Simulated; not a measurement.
# Is this Tl2F stable against decomposition?

All numbers below come from DFT PBE, scalar-relativistic, plane waves, PAW. All cells share a 420 eV cutoff and Γ-centred k meshes spaced at most about 0.3 Å⁻¹ (about 0.25 or finer for metals, 2π included). No spin polarisation.

The zero of energy is the elements' standard structures at the same level (F₂ as a molecule); no fitted shifts are applied.

All energies are static (0 K, no zero-point motion). Weakly bound directions are ill-defined at this level, which has no dispersion term (TlF Pbcm). Spin–orbit coupling, which can matter for Tl, is left out. In Tl2F P6/mmm an odd number of electrons in the primitive cell allows no gap without spin; a larger cell or a magnetic state could open one.

The competitors are the elements and 4 reference phases of this chemical system (from databases or known types: Tl2F3, Tl3F, TlF, TlF3), relaxed at the same level; other known phases may be missing.

The candidate was reached from: random cell.

```xyz
3
Lattice="5.2173 0.0000 0.0000 -2.6086 4.5183 0.0000 0.0000 0.0000 3.4673" Properties=species:S:1:pos:R:3 pbc="T T T"
Tl    0.0000    3.0122    1.7337
Tl    2.6086    1.5061    1.7337
F     0.0000    0.0000    1.7337
```

Task: Into what would it decompose?

Result: Its formation energy is -0.734 eV/atom. The lowest competing mixture at this composition is this:

```tsv
phase	space group	source	share of atoms	ΔE_f (eV/atom)
Tl	-	element	0.3333	-0.0058
TlF	Pbcm (No. 57)	Materials Project	0.6667	-1.731
```

The lowest database cell of Tl (-0.0058) lies slightly below the reference, hence the non-zero entry.

The mixture lies at -1.156 eV/atom, and the candidate lies 0.42 eV/atom above it. The candidate matches no cell in the subsets of the Crystallography Open Database and the Materials Project at hand. The margin is far too high for a likely synthesis.
